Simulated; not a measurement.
With r²SCAN in a plane-wave PAW code, Ti in the diamond structure (Fd-3m) relaxes to a = 6.120 Å. Ti has 4 nearest neighbours from 2.65 Å (tetrahedral).

Electronic character: metallic (no gap). The magnetic state found is ferromagnetic.

The bulk modulus is 33.0 GPa.

The start of the workflow was typed in or built on a structure type; neither database checked (COD, Materials Project) lists it. It is not the phase usual at ambient conditions (space group No. 194). Symmetry was held in the r²SCAN relaxation; whether a distortion lowers the energy is not shown. Spin order of the final state: ferromagnetic, chosen from 4 collinear starts compared on coarse meshes (ties went to the first, and starts can fall back to one state), not a proven ground state. Other orbital occupations within this spin state were not tried.

Potentials: the later of the program's two PAW sets.
